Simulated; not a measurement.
Each is relaxed and computed with DFT-r²SCAN with PAW potentials. Which is the only one with a gap?
(A) LiCoAs, P4/nmm (Li on 2c, Co on 2a, As on 2c)
(B) CoLi2Nb4O12, P1 (Pearson symbol aP19)
(C) YCo2Ge2, I4/mmm (Y on 2a, Co on 4d, Ge on 4e)
(D) CoP, Pnma (Co on 4c, P on 4c)

B, CoLi2Nb4O12, P1 (Pearson symbol aP19). CoLi2Nb4O12: gap 1.47 eV (indirect); LiCoAs: metal; CoP: metal; YCo2Ge2: metal. Spin orders computed, not proven ground states: CoLi2Nb4O12, P1 (Pearson symbol aP19) ferromagnetic. Typed or built starts, not in the databases checked: CoLi2Nb4O12, P1 (Pearson symbol aP19). Standing as an ambient phase not checked: LiCoAs, P4/nmm (Li on 2c, Co on 2a, As on 2c); CoP, Pnma (Co on 4c, P on 4c); YCo2Ge2, I4/mmm (Y on 2a, Co on 4d, Ge on 4e). All cells were relaxed under the symmetry of their starts (and spin orders); stability against distortions was not tested throughout. Rows with no word on spin ran without spin polarisation. No Hubbard U is applied. Scalar-relativistic: spin–orbit coupling is off unless named, which matters more the heavier the elements.

Potentials: the later of the program's two PAW sets.
